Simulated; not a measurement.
ScF₃:
```xyz
4
Lattice="4.0204 0.0000 0.0000 0.0000 4.0204 0.0000 0.0000 0.0000 4.0204" Properties=species:S:1:pos:R:3 pbc="T T T"
Sc     0.0000     0.0000     0.0000
F      2.0102     0.0000     0.0000
F      0.0000     2.0102     0.0000
F      0.0000     0.0000     2.0102
```

Relaxed with PBEsol.

Question: Decompose the optical modes at the zone centre into irreducible representations, and say which are infrared and Raman allowed.

Answer: Point group m-3m: Γ_opt = 2T1u + T2u. Infrared: T1u. Raman: none.

Question: Assign frequencies (DFPT, PBEsol in a plane-wave PAW code; without the LO–TO term).

Answer: T2u 130, T1u 192, T1u 447 cm⁻¹.

Space group Pm-3m (ReO3 type). The workflow started from an entry of the Crystallography Open Database (COD, 300 K), which files this formula under 4 space groups. Whether it is the stable phase at ambient conditions was not checked. Symmetry was held in the PBEsol relaxation; of distortions, only those at the zone centre were tested. The run is not spin-polarised.

Potentials: the later of the program's two PAW sets.
